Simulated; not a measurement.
Candidates compared on computed values. An acoustic mirror alternates quarter-wave layers of high and low impedance; the larger the ratio, the fewer layers.

The reference row is bcc Mo. Each row is paired with the reference. Frequency 5 GHz, 2 pairs, polycrystalline averages.

Where the numbers come from: density: PBEsol, relaxed cell; longitudinal speed: PBEsol, elastic tensor, Hill average.

Runs started from generated or typed cells of the structure named: bcc Mo; Bi. Whether these are the forms stable at ambient conditions was not checked: Ca3BiN (anti-perovskite). Magnetic at some levels of our runs and not at others: CoGa. Run without spin polarisation: CoGa. Spin–orbit coupling is left out unless named.

Model: Z = ρ v_l; layer = v_l/4f; ratio = larger Z over smaller Z; isolation ≈ 20 × 2 × log₁₀(ratio), up to a constant set by the substrate.

```csv
crystal,density (g/cm³),v_l (km/s),impedance (MRayl),quarter wave (nm),impedance ratio,isolation (dB)
"bcc Mo, reference",10.40,6.57,68.33,329,1.000,0
Bi (R-3m),10.08,2.36,23.79,118,2.872,18
Ca3BiN (anti-perovskite),5.01,5.03,25.20,252,2.712,17
CoGa (CsCl type),9.33,5.67,76.70,284,1.122,2
```

Task: A slip was made in one value of «impedance (MRayl)» and carried on. Locate it and redo the row.

Result: The row of CoGa shows 76.70. From its own inputs, Z = 9.33 × 5.67 = 52.90 MRayl. Carried on: impedance ratio: larger of 52.90/68.33 and its inverse = 1.292; isolation: 20 × 2 × log₁₀(1.292) = 4 dB. The other rows agree with the rules.

With the correction: Ranking by impedance ratio, highest first: Bi (2.872 ± 0.091), Ca3BiN (anti-perovskite) (2.712 ± 0.086), CoGa (1.292 ± 0.041). The ± follows from allowances picked for this note (density 1 %, longitudinal speed 3 %), carried to first order and added in quadrature, each row's own inputs moving alone; ≈ joins neighbours closer than their two ± added in quadrature.

Sputtered films are textured or amorphous and softer than these crystals; shear waves need a mirror of their own. Where several phases of a formula are at hand, those over 0.1 eV/atom above the lowest were not drawn (by r²SCAN where it compared them, else by the largest value; a layered or molecular lowest phase counts only with a dispersion term); other phases could lie lower still. Rows are a sample by related chemistry or structure, familiar materials first, kept where one row at least reaches a ratio of 2.5. Limits of the draw: impedance over 8 MRayl; for moduli and speeds, an anisotropy index under 2.5, no layered crystals; no unfamiliar magnets, and cubic perovskites only if shown or known to be stable. As a rule kept out of such tables: 4f compounds, open-shell compounds run without a Hubbard term, cells found unstable in the tests at hand, cells close to a higher symmetry, and runs set to a pressure or over 12 % in volume from the crystal's fullest run.
